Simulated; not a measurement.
## AcSb (CrB-type structure), explained

Level of theory: DFT, PBE, scalar-relativistic, no spin polarisation; plane waves to 600 eV with PAW datasets, 8×8×8 k-mesh, Gaussian smearing of 0.05 eV; PAW files: the program's generated set soft_2.

The cell came from substitution into a structure type; whether the compound takes it is for experiment to say.

The relaxed structure (symmetry read at 0.01 Å). It takes space group Cmcm (No. 63, orthorhombic). The conventional cell has a = 4.463 Å, b = 12.723 Å, c = 5.165 Å, α = 90.00°, β = 90.00°, γ = 90.00°. Ac (site symmetry m2m) is surrounded by 7 Sb at 3.34 to 3.75 Å. Sb (site symmetry m2m) has 7 Ac at 3.34 to 3.75 Å as nearest neighbours. (Shells end 15 % past the nearest neighbour.)

**Question.** Should it be a metal or an insulator?

**Answer.** Formal charges Ac³⁺, Sb³⁻ balance and leave closed shells on every ion, yet the run finds no gap: the anions' valence bands overlap the cations' empty bands by 0.1 eV on the mesh. Semilocal functionals make gaps too small, by up to about 1 eV in such compounds, so the real crystal may have a narrow gap or be a semimetal.

**Question.** How ionic is it?

**Answer.** Bader charges against formal ones: Ac +1.55 (+3), Sb −1.55 (−3). The cations give up 52 % of the formal charge; Bader charges stay under formal ones because the anions' density reaches into the cations' basins, the more so the higher the formal charge and the softer the anion.

**Question.** How stiff is it, in energy terms?

**Answer.** B0·V0 = 45.6 GPa × 36.66 Å³ = 10.42 eV/atom sets the scale: near the minimum ΔE ≈ ½ B0 V0 x², with x = V/V0 − 1, and a pressure of 0.5 GPa squeezes the volume by about 1 %. At the ends of the curve: x = −5.5 % predicts 15.8 meV/atom and the run gives 17.9; x = +10.0 % predicts 52.1 meV/atom and the run gives 42.1. Compression costs more and expansion less than the parabola says, since the crystal stiffens as it shrinks; B0′ measures that.

All results together:

* Volume: 36.66 Å³/atom
* Band gap: zero (metallic)
* Density of states at the Fermi level: about 0.07 states/(eV·atom) (so small a value isn't resolved on this mesh)
* Bader charges: Ac 1.55; Sb -1.55 e
* f electrons (orthogonalised atomic orbitals): Ac 0.42
* Formation energy from the elements (0 K, uncorrected): -1.10 eV/atom
* Bulk modulus (Birch–Murnaghan): 46 GPa

For elements this heavy, spin–orbit coupling would shift levels and gaps; it isn't included here.

Wall time of the runs with 4 atoms in the input, where recorded: PBE fixed-volume relaxation (7 runs), 2 to 4.2 min each; PBE single point, 3.6 min. They ran on 2 threads (processor not recorded). The times give a sense of scale, and aren't a controlled comparison. The program was a development build.
